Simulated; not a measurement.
A run. Input:

Input:
```yaml
crystal:
  lattice:
    - [3.4710151943, 0.0, 0.0]
    - [-1.7355075972, 3.0059873352, 0.0]
    - [0.0, 0.0, 11.2627951555]
  atoms:
    - { symbol: Tl, position: [0.0, 0.0, 0.0] }
    - { symbol: Tl, position: [0.0, 0.0, 0.5] }
    - { symbol: Tl, position: [0.3333333333, 0.6666666667, 0.25] }
    - { symbol: Tl, position: [0.6666666667, 0.3333333333, 0.75] }
kpoints:
  mp_grid: { grid: [14, 14, 4] }
hamiltonian:
  xc: r2scan
  dispersion: d4
  pseudopotentials: { kind: paw }
scf:
  occupations: { method: gaussian, width: 0.1 }
relax:
  f_tol: 0.01
  max_steps: 60
  cell: { stress_tol: 0.008 }
output: { eigenvalues: true }
```

Output (shortened):

```
Pseudopotential: Tl, paw, valence charge 13
Functional definition: r2SCAN
Crystal: 4 atoms, lattice volume = 117.514 Å³
Basis set: ecut = 500 eV, 3005 PW (Γ), exchange–correlation on 108×108×360 points (64 copies of the dense FFT grid, shifted against one another)
Bands: 32, of which v1, the nominal top of the filled ones, is band 26 counted from 1 (25 counted from 0)
Symmetry: 24 space group operations
Space group: P63/mmc (ITA 194), of the structure as read, at distance tolerance 4.9e-5 Å
k-points: 72 of 784
SCF iter   1: F=—  HF=-45834.744498 eV  |F-HF|=—  |Δ(HF+E_count)|=         —  Δρ=8.34e-3  dr2=6.96e-2  dr2_τ=2.50e-2  ethr=1.77e-3  ⟨swp⟩=6.4  Hψ=10319  notcnv=0
preconditioner: auto → Kerker (q_TF=auto, 2.382 Å⁻¹)
SCF iter   2: F=—  HF=-45834.731031 eV  |F-HF|=—  |Δ(HF+E_count)|=   1.35e-2  Δρ=3.35e-3  dr2=1.31e-2  dr2_τ=1.11e-3  ethr=1.34e-4  ⟨swp⟩=2.4  Hψ=4643  notcnv=0  defer=23
SCF iter   3: F=—  HF=-45834.727954 eV  |F-HF|=—  |Δ(HF+E_count)|=   3.08e-3  Δρ=5.40e-4  dr2=7.25e-4  dr2_τ=7.47e-6  ethr=2.52e-5  ⟨swp⟩=2.0  Hψ=3901  notcnv=0  defer=23
SCF iter   4: F=—  HF=-45834.728318 eV  |F-HF|=—  |Δ(HF+E_count)|=   3.65e-4  Δρ=2.31e-4  dr2=8.49e-5  dr2_τ=7.02e-7  ethr=1.39e-6  ⟨swp⟩=2.0  Hψ=4074  notcnv=0  defer=23
SCF iter   5: F=—  HF=-45834.728352 eV  |F-HF|=—  |Δ(HF+E_count)|=   3.36e-5  Δρ=6.68e-5  dr2=4.62e-6  dr2_τ=4.87e-7  ethr=1.63e-7  ⟨swp⟩=3.0  Hψ=4177  notcnv=0  defer=23
SCF iter   6: F=—  HF=-45834.728354 eV  |F-HF|=—  |Δ(HF+E_count)|=   1.55e-6  Δρ=1.48e-5  dr2=3.91e-7  dr2_τ=8.45e-9  ethr=8.88e-9  ⟨swp⟩=2.7  Hψ=4111  notcnv=0  defer=23
SCF iter   7: F=-45834.728354 eV  HF=-45834.728354 eV  |F-HF|=9.05e-9  |Δ(HF+E_count)|=   3.32e-7  Δρ=3.95e-6  dr2=3.53e-8  dr2_τ=4.11e-10  ethr=1.92e-10  ⟨swp⟩=7.5  Hψ=10767  notcnv=0
SCF 1 converged in 7 iterations: F = -45834.728354 eV  dr2 = 3.53e-8
relax step   1: F+E_penalty+E_count = -45834.72835401 eV  Δ(F+E_penalty+E_count) = +0.000e0 eV  max|allowed force component| = 4.395e-17 eV/Å  Δτ_max = 0.0000 Å  P = +0.010 GPa  Ω = 117.514 Å³  (7 SCF iters, dr2 threshold 1.00e-7 eV, accepted)
Crystal: 4 atoms, lattice volume = 117.544 Å³
iter 1 solved again at ethr=1.49e-9 eV; its pass at ethr=3.10e-3 eV (dr2=7.75e-7 eV) is discarded
SCF iter   1: F=—  HF=-45834.728344 eV  |F-HF|=—  |Δ(HF+E_count)|=         —  Δρ=1.59e-5  dr2=5.27e-7  dr2_τ=5.62e-6  ethr=1.49e-9  ⟨swp⟩=3.0  Hψ=12612  notcnv=0
preconditioner: auto → Kerker (q_TF=auto, 2.382 Å⁻¹)
SCF iter   2: F=—  HF=-45834.728359 eV  |F-HF|=—  |Δ(HF+E_count)|=   1.53e-5  Δρ=5.17e-6  dr2=4.55e-8  dr2_τ=2.27e-9  ethr=1.01e-9  ⟨swp⟩=2.0  Hψ=4197  notcnv=0
SCF iter   3: F=—  HF=-45834.728359 eV  |F-HF|=—  |Δ(HF+E_count)|=   2.49e-8  Δρ=3.27e-6  dr2=2.48e-8  dr2_τ=4.06e-10  ethr=8.75e-11  ⟨swp⟩=1.9  Hψ=2481  notcnv=0
SCF iter   4: F=—  HF=-45834.728359 eV  |F-HF|=—  |Δ(HF+E_count)|=   1.17e-8  Δρ=1.06e-6  dr2=1.58e-9  dr2_τ=2.10e-11  ethr=4.76e-11  ⟨swp⟩=2.9  Hψ=4270  notcnv=0
SCF iter   5: F=-45834.728359 eV  HF=-45834.728359 eV  |F-HF|=5.82e-11  |Δ(HF+E_count)|=  6.62e-10  Δρ=4.32e-7  dr2=3.14e-10  dr2_τ=4.78e-12  ethr=1.89e-12  ⟨swp⟩=4.0  Hψ=6779  notcnv=0
SCF 2 converged in 5 iterations: F = -45834.728359 eV  dr2 = 3.14e-10
relax step   2: F+E_penalty+E_count = -45834.72835945 eV  Δ(F+E_penalty+E_count) = -5.447e-6 eV  max|allowed force component| = 1.099e-17 eV/Å  Δτ_max = 0.0000 Å  P = +0.001 GPa  Ω = 117.544 Å³  energy of the carried Pulay correction = -8.960e-7 eV  (5 SCF …
Crystal: 4 atoms, lattice volume = 117.537 Å³
iter 1 solved again at ethr=2.80e-8 eV; its pass at ethr=3.10e-3 eV (dr2=1.46e-5 eV) is discarded
SCF iter   1: F=—  HF=-45834.728158 eV  |F-HF|=—  |Δ(HF+E_count)|=         —  Δρ=7.25e-5  dr2=1.09e-5  dr2_τ=8.73e-5  ethr=2.80e-8  ⟨swp⟩=3.0  Hψ=12661  notcnv=0
preconditioner: auto → Kerker (q_TF=auto, 2.382 Å⁻¹)
SCF iter   2: F=—  HF=-45834.728370 eV  |F-HF|=—  |Δ(HF+E_count)|=   2.12e-4  Δρ=1.93e-5  dr2=3.77e-7  dr2_τ=2.75e-8  ethr=2.09e-8  ⟨swp⟩=2.0  Hψ=4198  notcnv=0
SCF iter   3: F=—  HF=-45834.728369 eV  |F-HF|=—  |Δ(HF+E_count)|=   1.18e-6  Δρ=1.20e-5  dr2=2.14e-7  dr2_τ=6.10e-9  ethr=7.26e-10  ⟨swp⟩=2.0  Hψ=2740  notcnv=0
SCF iter   4: F=—  HF=-45834.728369 eV  |F-HF|=—  |Δ(HF+E_count)|=   1.81e-7  Δρ=3.68e-6  dr2=1.74e-8  dr2_τ=2.57e-10  ethr=4.12e-10  ⟨swp⟩=2.6  Hψ=4160  notcnv=0
SCF iter   5: F=—  HF=-45834.728369 eV  |F-HF|=—  |Δ(HF+E_count)|=   7.31e-9  Δρ=1.73e-6  dr2=6.28e-9  dr2_τ=4.09e-11  ethr=3.35e-11  ⟨swp⟩=2.0  Hψ=2710  notcnv=0
SCF iter   6: F=—  HF=-45834.728369 eV  |F-HF|=—  |Δ(HF+E_count)|=  4.44e-10  Δρ=8.76e-7  dr2=1.43e-9  dr2_τ=8.01e-12  ethr=1.21e-11  ⟨swp⟩=1.1  Hψ=2327  notcnv=0
SCF iter   7: F=-45834.728369 eV  HF=-45834.728369 eV  |F-HF|=8.73e-11  |Δ(HF+E_count)|=  1.09e-10  Δρ=5.55e-7  dr2=5.66e-10  dr2_τ=2.52e-12  ethr=1.17e-12  ⟨swp⟩=3.4  Hψ=6389  notcnv=0
SCF 3 converged in 7 iterations: F = -45834.728369 eV  dr2 = 5.66e-10
relax step   3: F+E_penalty+E_count = -45834.72836921 eV  Δ(F+E_penalty+E_count) = -9.761e-6 eV  max|allowed force component| = 9.252e-18 eV/Å  Δτ_max = 0.0000 Å  P = +0.002 GPa  Ω = 117.537 Å³  energy of the carried Pulay correction = -7.157e-7 eV  (7 SCF …
Crystal: 4 atoms, lattice volume = 117.537 Å³
iter 1 solved again at ethr=9.02e-10 eV; its pass at ethr=3.10e-3 eV (dr2=4.69e-7 eV) is discarded
SCF iter   1: F=—  HF=-45834.728370 eV  |F-HF|=—  |Δ(HF+E_count)|=         —  Δρ=8.97e-7  dr2=6.49e-10  dr2_τ=8.64e-10  ethr=9.02e-10  ⟨swp⟩=4.3  Hψ=18467  notcnv=0
preconditioner: auto → Kerker (q_TF=auto, 2.382 Å⁻¹)
SCF iter   2: F=—  HF=-45834.728370 eV  |F-HF|=—  |Δ(HF+E_count)|=   2.05e-7  Δρ=5.47e-7  dr2=3.40e-10  dr2_τ=1.38e-11  ethr=1.25e-12  ⟨swp⟩=2.1  Hψ=4145  notcnv=0
SCF iter   3: F=—  HF=-45834.728370 eV  |F-HF|=—  |Δ(HF+E_count)|=  1.53e-10  Δρ=1.37e-7  dr2=1.70e-11  dr2_τ=1.60e-12  ethr=1.00e-12  ⟨swp⟩=2.0  Hψ=4142  notcnv=0
SCF iter   4: F=-45834.728370 eV  HF=-45834.728370 eV  |F-HF|=1.46e-11  |Δ(HF+E_count)|=  2.18e-11  Δρ=3.21e-8  dr2=5.32e-13  dr2_τ=1.99e-13  ethr=1.00e-12  ⟨swp⟩=4.3  Hψ=10824  notcnv=0
SCF 4 converged in 4 iterations: F = -45834.728370 eV  dr2 = 5.32e-13
relax step   4: F+E_penalty+E_count = -45834.72836979 eV  Δ(F+E_penalty+E_count) = -5.784e-7 eV  max|allowed force component| = 4.626e-18 eV/Å  Δτ_max = 0.0000 Å  P = +0.002 GPa  Ω = 117.537 Å³  stress off target by 5.24e-3 GPa  SCF on the basis re-selected …
basis re-selected at this cell: Δ(F+E_penalty+E_count) = -5.784e-7 eV, ΔP = +0.000 GPa vs the last step
the relaxation is at rest under the 24 symmetry operations that the run kept from its start: a minimum is not shown …
SCF converged after 4 iterations
Stability not checked: this state was not tested for a lower state beside it, because too few of the mixer's solves of this state at the end of the SCF gave a …
Free energy (F): -45834.728370 eV
Harris-Foulkes:  -45834.728370 eV  (|F-HF|=1.46e-11)
Internal energy: -45834.718032 eV  (E = F + TS)
E sigma→0 (E₀):  -45834.723201 eV
Entropy (-TS):   -0.010338 eV (-2.585 meV/atom)
Fermi energy:    9.981732 eV
--- Per-component energies (eV) ---
  E_band       = -14.342935
  E_kinetic    = 1337.794856
  E_local      = -3572.754298  (includes V_loc(G=0)·N_el)
  E_nonlocal   = 1269.203050
  E_hartree    = 1324.103808
  E_xc         = -874.273850
  E_vxc        = -626.610984  (∫ρ·V_xc dr)
  E_paw        = -40767.146165  (= ΣΔE_a)
  E_vpaw       = -1118.402987  (= ΣTr[D̂ρ^β])
  E_aug_tail   = 0.000070  (compensation charges beyond the density's cutoff)
  E_vtau       = 48.219770  (kinetic-family band-sum trace: ∫τ·v_τ [+ j·A + Jᵃ·Aᵃ] dr)
  E_ewald      = -4555.354060
  E_disp       = -0.450486  (pairwise vdW)
  E_core_change = 4.159044  (= ΣΔE_core)
  E_smearing   = -0.010338  (= −TS)
  E_closure    = 0.000000  (closes the sum)
  Σ components = -45834.728370   (vs F -45834.728370, Δ=0.00e0)
  [band-id]    e_kinetic+e_local+e_nonlocal+2·e_hartree+e_vxc+e_vpaw+e_augmentation_tail+e_vtau = -14.342908   (vs E_band -14.342935, Δ=2.71e-5)
--- Forces (eV/Å), atoms counted from 1 ---
  atom   1  Tl     0.00000000     0.00000000     0.00000000
  atom   2  Tl     0.00000000     0.00000000     0.00000000
  atom   3  Tl     0.00000000     0.00000000     0.00000000
  atom   4  Tl     0.00000000     0.00000000     0.00000000
  max |Σ_I F_I| component: 6.94e-18 eV/Å
--- Stress (GPa, compression-positive) ---
        0.000299       0.000000       0.000000
        0.000000       0.000299       0.000000
        0.000000       0.000000       0.005245
  P = ⅓ Tr σ = 0.0019 GPa (0.019 kbar)
--- Band table (eV; the first three rows and the last of 72) ---
  k-point 0: bands = ["-2.3690", "-2.2631", "-2.2418", "-2.1974", "-2.1974", "-2.1782", "-2.1734", "-2.1734", "-2.1277", "-2.1277", "-2.1079", "-2.1079", "-1.9804", "-1.9804", "-1.8588", "-1.8588", "-1.8229", "-1.8229", "-1.6914", "-1.6914", "-0.2724", …
  k-point 1: bands = ["-2.3596", "-2.2957", "-2.2147", "-2.1888", "-2.1888", "-2.1806", "-2.1674", "-2.1674", "-2.1377", "-2.1377", "-2.1206", "-2.1206", "-1.9645", "-1.9645", "-1.8908", "-1.8908", "-1.7859", "-1.7859", "-1.7040", "-1.7040", "-0.1868", …
  k-point 2: bands = ["-2.3332", "-2.3332", "-2.1913", "-2.1913", "-2.1685", "-2.1685", "-2.1685", "-2.1685", "-2.1425", "-2.1425", "-2.1425", "-2.1425", "-1.9304", "-1.9304", "-1.9304", "-1.9304", "-1.7385", "-1.7385", "-1.7385", "-1.7385", "0.0745", …
  k-point 71: bands = ["-2.3596", "-2.3596", "-2.2422", "-2.2422", "-2.1339", "-2.1339", "-2.1007", "-2.1007", "-2.0062", "-2.0062", "-1.9775", "-1.9775", "-1.9041", "-1.9041", "-1.8569", "-1.8569", "-1.7258", "-1.7258", "-1.6787", "-1.6787", "5.1485", …
--- Relaxed structure (3 steps of the walk, 3 accepted, 1 SCFs on fresh bases) ---
  F+E_penalty+E_count = -45834.72836979 eV   max|allowed force component| = 4.626e-18 eV/Å   (the final SCF, on the basis selected at the relaxed cell)
  cell:  # Å, volume = 117.5373 Å³
    - [3.473923594849286, 2.8891733623675537e-11, 0.0]
    - [-1.7369617974496638, 3.008506083931196, 0.0]
    - [0.0, 0.0, 11.24616541743192]
  atoms:
    - { symbol: Tl, position: [0.0, 0.0, 0.0] }
    - { symbol: Tl, position: [0.0, 0.0, 0.5] }
    - { symbol: Tl, position: [0.3333333333333333, 0.6666666666666669, 0.25] }
    - { symbol: Tl, position: [0.6666666666666667, 0.3333333333333334, 0.7499999999999999] }
```

Cost: roughly 90 core-seconds on shared cores.

Space group P6_3/mmc (dhcp (α-La type)). The workflow started from a Materials Project entry (that database holds measured and hypothetical structures alike). Its sites differ from those of the usual phase in this space group: another stacking or structure type. The r²SCAN+D4 relaxation kept the symmetry of its start; its stability against distortions is not shown here. The pairwise dispersion correction was not fitted to metals. Spin–orbit coupling is left out wherever it is not named.

Potentials: the later of the program's two PAW sets.

The program is a plane-wave DFT code.
